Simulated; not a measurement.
Question: Free-standing sheets of C, buckled pentagonal (penta-graphene)-type layer and WAs4Si2, MA2Z4 (prismatic core, outer Z over the empty site)-type layer are relaxed with PBE in a plane-wave PAW code. Aligned at the vacuum level, what band offsets and what type of junction result?

Answer: C: VBM -6.23, CBM -4.02 eV; WAs4Si2: VBM -4.64, CBM -4.16 eV. Valence offset 1.58 eV (WAs4Si2 higher), conduction offset 0.14 eV (WAs4Si2 lower): type I (straddling).

Natural alignment of Kohn–Sham levels: no interface dipole, strain or quasiparticle shift.

All cells were relaxed under the symmetry of their starts (and spin orders); stability against distortions was not tested throughout. Rows with no word on spin ran without spin polarisation. Scalar-relativistic: spin–orbit coupling is off unless named, which matters more the heavier the elements. Constructed layers (a layer type filled with these elements): C, buckled pentagonal (penta-graphene)-type layer; WAs4Si2, MA2Z4 (prismatic core, outer Z over the empty site)-type layer.

Potentials: the later of the program's two PAW sets.

Edges and masses are those of Kohn–Sham bands, whose gap is no quasiparticle gap.
